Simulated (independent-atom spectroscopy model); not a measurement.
**Microprobe k-ratios of Ho₂InGe₂**

Material: Ho₂InGe₂, density 8.983 g/cm³ (from a cell in the Crystallography Open Database). Simulated microprobe data: single-scattering Monte Carlo (8000 tracks, Dirac elastic cross sections, Joy-Luo stopping), k-ratios against notional pure-element standards, absorption on the way out, no fluorescence or Coster-Kronig feeding. H to Be give no line.

Beam 25 keV at normal incidence, take-off angle 40°.

```
 line  mass share (%)  k-ratio  k / mass fraction  escaping fraction  mean depth (nm)
Ho Lα            55.9    0.529               0.95               0.90              390
In Lα            19.5    0.154               0.79               0.61              440
Ge Lα            24.6    0.167               0.68               0.31              480
```

Run: 1.3 s of CPU time on 1 thread of Intel(R) Xeon(R) Processor @ 2.60GHz (shared host), peak memory 0.87 GiB. The time includes the standards where they had not yet been cached.
